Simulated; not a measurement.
With the unnamed program at the LDA level (PAW), Ge in the hexagonal phase (P6_3/mmc; Ge on 4e, Ge on 4f) relaxes to a = 3.966 Å, c = 13.020 Å. Ge on 4e has 4 nearest neighbours from 2.43 Å (tetrahedral); Ge on 4f has 4 nearest neighbours from 2.43 Å (tetrahedral).

Electronic character: no gap, with almost no states at the Fermi level (zero-gap or semimetallic).

The first step of the workflow began from a Materials Project structure, measured or hypothetical; the Crystallography Open Database copy checked does not list it. It is not the phase usual at ambient conditions (space group No. 227). The LDA relaxation kept the symmetry of its start; whether a distortion lowers the energy is not shown. Spin–orbit coupling is left out wherever it is not named.

Potentials: the later of the program's two PAW sets.
